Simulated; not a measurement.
## Fields on a plane of SrHfO3 (cubic perovskite)

```yaml
crystal:
  lattice:
    - [4.11808, 0.00000, 0.00000]
    - [0.00000, 4.11808, 0.00000]
    - [0.00000, 0.00000, 4.11808]
  atoms:
    - { symbol: Sr, position: [0.50000, 0.50000, 0.50000] }
    - { symbol: Hf, position: [0.00000, 0.00000, 0.00000] }
    - { symbol: O, position: [0.00000, 0.50000, 0.00000] }
    - { symbol: O, position: [0.50000, 0.00000, 0.00000] }
    - { symbol: O, position: [0.00000, 0.00000, 0.50000] }
```

The slice is a {100} plane (indices of the conventional cell) through the point (0.000, 0.000, 0.500) (fractional), spanned by u = [100] and v = [010] in vectors of this cell: u (4.12 Å) and v (4.12 Å, at 90° to u). It covers one period; positions are fractions (u, v).

Atoms on it: Sr at (0.50, 0.50); O at (0.00, 0.00).

Level of theory: r2SCAN (plane waves to 500 eV, PAW, scalar-relativistic). k mesh 8×8×8. Inside the PAW spheres the values are not all-electron values, and peaks at nuclei hang on which shells count as valence. Spin-orbit coupling is left out, though Hf is heavy. SrHfO3 is run without spin polarisation. SrHfO3 was relaxed with its symmetry unable to fall.

```
|999865421100000112456899|
|998764321100000112346789|
|887654321110101112345678|
|666543221112221112234566|
|554433222233333222233445|
|443322223445554432222334|
|322222234566666543222222|
|111112345677777654321111|
|111112456778887765421111|
|000113467788888776431100|
|000023567887778876532000|
|000123567887678876532100|
|000023567887778876532000|
|000113467788888776431100|
|111112456778887765421111|
|111112345677777654321111|
|322222234566666543222222|
|443322223445554432222334|
|554433222233333222233445|
|666543221112221112234566|
|887654321110101112345678|
|998764321100000112346789|
|999865421100000112456899|
|999865431100000113456899|
```
Scale: ten equal steps from -1.60 (start of '0') to 0.88 (end of '9'), in the order '0123456789'. Values: log₁₀ of the valence density in e/Å³. The map has 24 points along u (one character each, u = 0 at the left) and 24 along v (v = 0 in the bottom row). The scale is logarithmic, as a density can span decades between atoms and voids.

```
|xxxxxx@@@%%%#%%%@@@xxxxx|
|xxxxx%@@%%#####%%@@%xxxx|
|xxxxx%@%#**+++**#%@%xxxx|
|xxxx%%%#+=--:--=+#%%%xxx|
|xx%%%%*+-.     .-+*%%%%x|
|@@@@%*+:         :+*%@@@|
|@@@%#+:    xxx    :+#%@@|
|@@%#+-   xxxxxxx   -+#%@|
|@%%*=.  xxxxxxxxx  .=*%%|
|%%#*-   xxxxxxxxx   -*#%|
|%%#+-  xxxxxxxxxxx  -+#%|
|%##+:  xxxxxxxxxxx  :+##|
|%%#+-  xxxxxxxxxxx  -+#%|
|%%#*-   xxxxxxxxx   -*#%|
|@%%*=.  xxxxxxxxx  .=*%%|
|@@%#+-   xxxxxxx   -+#%@|
|@@@%#+:    xxx    :+#%@@|
|@@@@%*+:         :+*%@@@|
|xx%%%%*+-.     .-+*%%%%x|
|xxxx%%%#+=--:--=+#%%%xxx|
|xxxxx%@%#**+++**#%@%xxxx|
|xxxxx%@@%%#####%%@@%xxxx|
|xxxxxx@@@%%%#%%%@@@xxxxx|
|xxxxxx@@@@%%%%%@@@@xxxxx|
```
Scale: ten equal steps from 2.00 (start of ' ') to 10.35 (end of '@'), in the order ' .:-=+*#%@'. Values: electrostatic potential energy of an electron, from the cell's mean, in eV. The map has 24 points along u (one character each, u = 0 at the left) and 24 along v (v = 0 in the bottom row). Points within 0.9 Å of a nucleus are blanked (x), as the pseudised field means little there. Values under 2 eV are set to 2. The zero, the cell's mean, hangs on the PAW cores.
